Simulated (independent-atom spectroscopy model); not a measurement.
**X-ray reflectivity of ZnO / SrTiO₃ / GaAs**

Calculated: specular X-ray reflectivity by Parratt recursion with Névot-Croce roughness and Henke factors; no beam divergence or background; θ is the grazing angle of incidence, not 2θ. Photon energy 8047.8 eV; layers from the top.

```
 layer  density (g/cm³)  thickness (nm)  roughness of its top (nm)
   ZnO             5.32            1.93                       0.27
SrTiO₃             4.37            7.95                       0.64
  GaAs             5.32       substrate                       0.58
```

| θ (°) | log₁₀ R |
| --- | --- |
| 0.1 | -0.01 |
| 0.15 | -0.02 |
| 0.2 | -0.03 |
| 0.25 | -0.05 |
| 0.3 | -0.16 |
| 0.35 | -1.25 |
| 0.4 | -1.46 |
| 0.45 | -1.59 |
| 0.5 | -1.75 |
| 0.55 | -1.94 |
| 0.6 | -2.16 |
| 0.65 | -2.38 |
| 0.7 | -2.56 |
| 0.75 | -2.67 |
| 0.8 | -2.73 |
| 0.85 | -2.78 |
| 0.9 | -2.86 |
| 0.95 | -2.96 |
| 1 | -3.08 |
| 1.05 | -3.22 |
| 1.1 | -3.36 |
| 1.15 | -3.47 |
| 1.2 | -3.54 |
| 1.25 | -3.58 |
| 1.3 | -3.63 |
| 1.35 | -3.69 |
| 1.4 | -3.78 |
| 1.45 | -3.89 |
| 1.5 | -4.00 |
| 1.55 | -4.11 |
| 1.6 | -4.19 |
| 1.65 | -4.25 |
| 1.7 | -4.29 |
| 1.75 | -4.33 |
| 1.8 | -4.38 |
| 1.85 | -4.46 |
| 1.9 | -4.54 |
| 1.95 | -4.63 |
| 2 | -4.71 |
| 2.05 | -4.77 |

The reflectivity stays below one half from 0.35° on. Away from its ends the grid shows no minima deeper than 0.02 in log₁₀ R, and log₁₀ R is -4.8 at 2.05°.
